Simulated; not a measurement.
**In₃Ru: computed property card**

In₃Ru:
```cif
data_In12Ru4
_chemical_formula_sum 'In12 Ru4'
_space_group_name_H-M_alt 'P42/mnm'
_space_group_IT_number 136
_space_group_name_Hall '-P 4n 2n'
_cell_length_a 7.08718
_cell_length_b 7.08718
_cell_length_c 7.36495
_cell_angle_alpha 90.000
_cell_angle_beta 90.000
_cell_angle_gamma 90.000
loop_
_atom_site_label
_atom_site_type_symbol
_atom_site_symmetry_multiplicity
_atom_site_Wyckoff_symbol
_atom_site_fract_x
_atom_site_fract_y
_atom_site_fract_z
_atom_site_occupancy
In1 In 8 j 0.15596 0.15596 0.26306 1
In2 In 4 c 0.00000 0.50000 0.00000 1
Ru1 Ru 4 f 0.34501 0.34501 0.00000 1
```

Space group P4_2/mnm (No. 136); conventional cell a = 7.0872 Å, b = 7.0872 Å, c = 7.3650 Å, α = 90.00°, β = 90.00°, γ = 90.00°.

Method: PBE in a plane-wave PAW code. Geometry: relaxed at this level of theory. Other levels are named where they apply.

**Cell and energy**

```yaml
volume_per_atom: 23.12 Å³
density: 8.00 g/cm³
Formation energy from the elements (no fitted shifts): -0.14 eV/atom
```

**Electronic structure**

```yaml
band_gap: 0.24 eV (indirect)
valence_band_maximum: on the A–Z line, 12 % of the way from A
conduction_band_minimum: on the Γ–Z line, 77 % of the way from Γ (2 equivalent valleys)
smallest_direct_gap_on_the_standard_path: 0.60 eV
```

The workflow started from a Materials Project entry (that database holds measured and hypothetical structures alike); the Crystallography Open Database copy checked does not list it. Whether it is the stable phase at ambient conditions was not checked. The cell was relaxed with PBE under the symmetry of its start; its stability against distortions is not shown here. No spin polarisation was allowed. The references are the lowest solids computed at this level, not always the standard phases. Spin–orbit coupling is left out wherever it is not named.

Potentials: the earlier of the program's two PAW sets.
